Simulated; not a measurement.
The relaxed structure here is a generated cell of ZnS: the first start was made by placing the elements on the sites of a structure type, and the end was not matched to a known phase here, so it may be hypothetical. Known forms of ZnS include space group No. 186, 216.

A relaxed structure of ZnS. Space group P-3m1 (No. 164). Computed with PBEsol (plane waves to 420 eV, PAW, scalar-relativistic).

```xyz
4
Lattice="3.9530 0.0000 0.0000 -1.9765 3.4234 0.0000 0.0000 0.0000 6.3213" Properties=species:S:1:pos:R:3 pbc="T T T"
Zn     1.9765     1.1411     5.7582
S      0.0000     2.2823     2.9462
S      1.9765     1.1411     3.3751
Zn     0.0000     2.2823     0.5631
```

For ZnS, the volume per atom is 21.39 Å³. The band gap comes out as zero (metallic) and the density of states at the Fermi level is about 0.43 states/eV/atom (0.05 eV Fermi–Dirac broadening, 14×14×8 k-mesh). The shortest distances comes out as S–S 2.32 Å; S–Zn 2.38 Å; Zn–Zn 2.55 Å and the k-mesh is 14×14×8.

Band energies at high-symmetry points (eV from the Fermi level; labels of this space group; no spin-orbit coupling), from −5 eV up to 1.6 eV:

| point | energies |
|---|---|
| Γ | -0.89 -0.66 -0.66 |
| M | -4.25 -3.37 -2.75 -1.91 |
| K | -4.53 -4.53 -2.25 -2.25 -0.14 -0.14 -0.06 |
| A | -3.31 -2.68 -0.68 -0.68 |
| L | -4.42 -3.36 -1.59 -1.10 1.45 |
| H | -4.92 -4.92 -1.06 -1.06 -0.77 -0.14 -0.14 |

No spin polarisation in the result.

The run could not lose the symmetry of its start: the end is stationary, and may be a saddle point rather than a minimum.

It was reached from a disturbed copy of a P6₃mc (No. 186) cell (wurtzite type), against which it lies +1.25 eV/atom.
